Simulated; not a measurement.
According to plane-wave PAW LDA, Ti$_{3}$AlC in the anti-perovskite structure (Pm-3m) relaxes to a = 4.105 Å. Al has 12 nearest neighbours from 2.90 Å (cuboctahedral); C has 6 nearest neighbours from 2.05 Å (octahedral). Against the elements it lies at -0.64 eV/atom, with no fitted shifts.

Electronic character: metallic (no gap).

The bulk modulus is 172 GPa. The relaxed-ion elastic constants in GPa are C11 = 354, C12 = 80.8, C44 = 89.8. The elastic constants imply a Debye temperature near 678 K. The highest mode at Γ lies at 724 cm⁻¹.

The first step of the workflow began from a Materials Project structure, measured or hypothetical; the Crystallography Open Database copy checked does not list it. Its standing as an ambient phase is unchecked. The cell was relaxed with LDA under the symmetry of its start; of distortions, only those at the zone centre were tested. The run is not spin-polarised. As this level gives no gap, shear constants depend on the k-mesh and smearing (Fermi–Dirac, 0.1 eV here). As this level gives no gap, phonon frequencies hold no LO–TO term and depend on the k-mesh and smearing (Fermi–Dirac, 0.1 eV here). The references are the lowest solids computed at this level, not always the standard phases.

Potentials: the later of the program's two PAW sets.
